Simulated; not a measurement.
CdTe:
```yaml
crystal:
  lattice:
    - [0.00000, 3.01077, 3.01077]
    - [3.01077, 0.00000, 3.01077]
    - [3.01077, 3.01077, 0.00000]
  atoms:
    - { symbol: Cd, position: [0.00000, 0.00000, 0.00000] }
    - { symbol: Te, position: [0.50000, 0.50000, 0.50000] }
```

This is the PBE+D3(BJ)-relaxed structure.

### Question
All from PBE+D3(BJ) in a plane-wave PAW code, unless another level is named. Give the electronic character.

### Answer
metallic (no gap).

### Question
Predict the density of states at the Fermi level.

### Answer
0.56 states/eV per atom (mean over ±0.08 eV).

### Question
What about the formation energy from the elements (no fitted shifts)?

### Answer
-0.28 eV/atom.

### Question
Predict the gap with spin–orbit coupling.

### Answer
none (metallic).

Space group Fm-3m (rock salt). This is a known high-pressure phase of the composition, computed here at zero pressure and temperature. The cell was relaxed with PBE+D3(BJ) under the symmetry of its start; whether a distortion lowers the energy is not shown. The volume moved by -15 % from the start of the relaxation. The references are the lowest solids computed at this level, not always the standard phases. Scalar-relativistic: spin–orbit coupling is off unless named, which matters more the heavier the elements.

Potentials: the later of the program's two PAW sets.
